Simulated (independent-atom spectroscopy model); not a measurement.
X-ray reflectivity of MoS₂ / La₂O₃ / Cu / Pt / Si

Model calculation of the specular X-ray reflectivity by Parratt recursion with Névot-Croce roughness and Henke factors; no beam divergence or background; θ is the grazing angle of incidence, not 2θ. Photon energy 8047.8 eV; layers from the top.

```
layer  density (g/cm³)  thickness (nm)  roughness of its top (nm)
 MoS₂             4.86            13.6                       0.57
La₂O₃             6.26            5.32                       0.36
   Cu             8.88             2.9                       0.12
   Pt            19.39            3.18                       0.46
   Si             2.33       substrate                       0.58
```

(θ (°), log₁₀ R): (0.090, -0.01), (0.130, -0.02), (0.170, -0.03), (0.210, -0.04), (0.250, -0.06), (0.290, -0.11), (0.330, -0.30), (0.370, -1.29), (0.410, -0.48), (0.450, -0.68), (0.490, -1.05), (0.530, -0.74), (0.570, -0.76), (0.610, -1.06), (0.650, -1.21), (0.690, -1.11), (0.730, -1.23), (0.770, -1.60), (0.810, -1.89), (0.850, -1.76), (0.890, -1.82), (0.930, -2.16), (0.970, -2.41), (1.010, -2.20), (1.050, -2.19), (1.090, -2.46), (1.130, -2.89), (1.170, -2.81), (1.210, -2.70), (1.250, -2.90), (1.290, -3.43), (1.330, -3.65), (1.370, -3.37), (1.410, -3.43), (1.450, -3.86), (1.490, -4.71), (1.530, -5.24), (1.570, -6.13), (1.610, -4.34), (1.650, -3.80), (1.690, -3.65), (1.730, -3.77), (1.770, -3.98), (1.810, -3.90), (1.850, -3.73), (1.890, -3.75), (1.930, -3.95), (1.970, -4.17), (2.010, -4.11), (2.050, -4.03), (2.090, -4.13), (2.130, -4.42), (2.170, -4.71), (2.210, -4.73), (2.250, -4.79), (2.290, -5.16), (2.330, -6.28), (2.370, -5.78), (2.410, -5.37), (2.450, -5.42)

The reflectivity stays below one half from 0.37° on. Away from its ends the grid shows 11 minima deeper than 0.02 in log₁₀ R, and log₁₀ R is -5.4 at 2.45°.
